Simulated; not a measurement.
An input:

Input:
```yaml
crystal:
  lattice:
    - [-2.0507716813, 2.0507716813, 3.9997672338]
    - [2.0507716813, -2.0507716813, 3.9997672338]
    - [2.0507716813, 2.0507716813, -3.9997672338]
  atoms:
    - { symbol: Pd, position: [0.0, 0.0, 0.0] }
    - { symbol: Au, position: [0.75, 0.25, 0.5] }
    - { symbol: Au, position: [0.25, 0.75, 0.5] }
    - { symbol: Au, position: [0.5, 0.5, 0.0] }
kpoints:
  mp_grid: { grid: [14, 14, 14] }
hamiltonian:
  xc: r2scan
  pseudopotentials: { kind: paw }
scf:
  occupations: { method: gaussian, width: 0.1 }
relax:
  f_tol: 0.01
  max_steps: 60
  cell: { stress_tol: 0.015 }
output: { eigenvalues: true }
```

How many symmetry operations and irreducible k-points will the run report?

16 operations, 244 of 2744 k-points.

With a cutoff of 500 eV, how many plane waves at Γ?

1703.

It took around 8 core-minutes (rough) on shared server cores.

Space group I4/mmm. The workflow started from a Materials Project entry (that database holds measured and hypothetical structures alike); the Crystallography Open Database copy checked does not list it. With Pd and Au taken as one species the cell is a slightly tetragonally strained fcc lattice (nearly Fm-3m), so it may be an ordered model of a mixed-site phase. Whether it is the stable phase at ambient conditions was not checked. The cell was relaxed with r²SCAN under the symmetry of its start; its stability against distortions is not shown here. No spin polarisation was allowed. Spin–orbit coupling is left out wherever it is not named.

Potentials: the later of the program's two PAW sets.

The program is a plane-wave DFT code.
